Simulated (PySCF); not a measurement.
Data sheet of Cl2Y (SMILES [Cl][Y][Cl], multiplicity 2)

| quantity | value | level | conditions |
|---|---|---|---|
| dipole moment | 2.99 D | PBE/def2-TZVPD, PySCF | [1] |
| dipole moment | 2.97 D | PBE/def2-TZVPD, PySCF | [2] |
| dipole moment | 3.43 D | r2SCAN/def2-TZVPD, PySCF | [2] |
| mean static polarisability | 124 bohr³ | PBE/def2-TZVPD, PySCF | [1] |
| mean static polarisability | 125 bohr³ | PBE/def2-TZVPD, PySCF | [2] |
| mean static polarisability | 126 bohr³ | r2SCAN/def2-TZVPD, PySCF | [2] |

[1] gas phase, geometry B3LYP-D3(BJ)/def2-TZVP. [2] gas phase, geometry PBE0-D3(BJ)/def2-TZVP.

Each value carries the errors of the level beside it; levels differ from row to row.
